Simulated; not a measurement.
Fe3Co:
```
CELL_PARAMETERS angstrom
      4.02177     0.00000     0.00000
      0.00000     4.02177     0.00000
      0.00000     0.00000     2.83571
ATOMIC_POSITIONS crystal
  Fe 0.50000 0.50000 0.00000
  Fe 0.50000 0.00000 0.50000
  Fe 0.00000 0.50000 0.50000
  Co 0.00000 0.00000 0.00000
```
The run started spin-polarised and ended ferromagnetic.

Relaxed with r²SCAN. Special points in fractions of this cell's reciprocal vectors: Γ (0.000, 0.000, 0.000); X (0.000, 0.500, 0.000); M (0.500, 0.500, 0.000); Z (0.000, 0.000, 0.500); R (0.000, 0.500, 0.500); A (0.500, 0.500, 0.500).

### Question
List the band energies nearest the Fermi level at these points for r²SCAN (plane waves, PAW).

### Answer
In eV from the Fermi level; about four levels below and three above (degenerate sets whole), none deeper than 8.9 eV; … stands for higher levels left out; points with the same levels are listed once.

| k | below | above |
|---|---|---|
| Γ ↑ | -1.02 -1.02 -0.90 -0.53 -0.53 | 0.28 0.28 6.70 |
| X ↑ | -1.90 -1.89 -0.99 -0.57 | 4.74 4.78 7.26 |
| M ↑ | -0.77 -0.64 -0.64 -0.60 | 16.73 16.90 … |
| Z ↑ | -1.94 -1.89 -0.61 -0.57 | 8.32 8.33 8.33 8.33 |
| R ↑ | -1.99 -1.78 -1.64 -1.37 | 1.44 1.61 1.71 |
| A ↑ | -0.87 -0.64 -0.64 -0.43 | 0.18 0.31 0.31 |
| Γ ↓ | -0.29 -0.29 -0.22 -0.22 | 1.73 1.87 1.99 |
| X ↓ | -1.09 -0.67 -0.62 -0.38 | 0.45 0.79 1.05 |
| M ↓ | -0.62 -0.62 -0.42 -0.32 -0.32 | 0.37 0.40 0.40 |
| Z ↓ | -0.62 -0.31 -0.08 -0.08 | 0.39 0.39 0.85 |
| R ↓ | -1.48 -1.38 -1.15 -1.07 | 1.40 1.64 1.79 |
| A ↓ | -0.42 -0.26 -0.26 -0.11 | 1.56 1.69 1.94 1.94 |

Space group P4/mmm. The workflow started from a Materials Project entry (that database holds measured and hypothetical structures alike); the Crystallography Open Database copy checked does not list it. With Fe and Co taken as one species the cell has the higher symmetry Im-3m, so it may be an ordered model of a mixed-site phase. Its standing as an ambient phase is unchecked. Symmetry was held in the r²SCAN relaxation; its stability against distortions is not shown here. Spin order of the final state: ferromagnetic, chosen from 3 collinear starts compared on coarse meshes (ties went to the first, and starts can fall back to one state), not a proven ground state. Other orbital occupations within this spin state were not tried. For itinerant 3d metals, meta-GGAs of the SCAN family and hybrids are commonly reported to give too large moments.

Potentials: the later of the program's two PAW sets.
